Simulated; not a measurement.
A scan (energy over volume and axial ratio; atoms clamped) gave these values. Computed with PBEsol (plane waves to 420 eV, PAW, scalar-relativistic).

| Property | Value |
|---|---|
| Modulus against c/a change at fixed volume, (3/4V)·∂²E/∂(ln c/a)² (fit, atoms clamped) | 81 GPa |

Question: Of these crystals, all scanned alike, which one is it?
A) Sn (space group I4/mmm)
B) RhPb (space group P6/mmm)
C) Re₂C (space group P6_3/mmc)

Answer: B, RhPb (space group P6/mmm). The others have, for the modulus against c/a change at fixed volume, (3/4V)·∂²E/∂(ln c/a)²: Sn 39 GPa, Re2C 357 GPa

All were relaxed with their symmetry unable to fall. Re2C is run without spin polarisation. RhPb is run without spin polarisation. Spin-orbit coupling is left out. The Sn crystal is hypothetical, made by putting tin on the sites of another structure type (four atoms in the primitive cell), and isn't the simple body-centred tetragonal form seen under pressure; the measured ambient cells at hand have space group No. 141 or 227. This structure of Re2C comes from the Materials Project and wasn't matched to a measured cell, so whether it has been observed is unchecked. With partly filled bands, the response to shear is sensitive to the k mesh, so small differences along c/a are uncertain.

(Under strain, the slope of the energy per volume gives the stress and its curvature an elastic modulus.)
